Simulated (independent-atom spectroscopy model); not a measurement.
**PdS₂: microprobe k-ratios**

Material: PdS₂, density 4.972 g/cm³ (from a cell in the Crystallography Open Database). Simulated microprobe data: single-scattering Monte Carlo (8000 tracks, Dirac elastic cross sections, Joy-Luo stopping), k-ratios against notional pure-element standards, absorption on the way out, no fluorescence or Coster-Kronig feeding. H to Be give no line.

Input settings:

```yaml
task: "epma"
elements: ["Pd", "S"]
counts: [1, 2]
density: 4.972   # g/cm^3
beam_energy: 5.0   # keV
take_off_angle: 40   # deg
```

Beam 5 keV at normal incidence, take-off angle 40°.

```tsv
line	mass share (%)	k-ratio	k / mass fraction	escaping fraction	mean depth (nm)
Pd Lα	62.4	0.530	0.85	0.98	35
S Kα	37.6	0.454	1.21	0.98	43
```

Run: 0.15 s of CPU time on 1 thread of Intel(R) Xeon(R) Processor @ 2.60GHz (shared host), peak memory 0.87 GiB. The time includes the standards where they had not yet been cached.
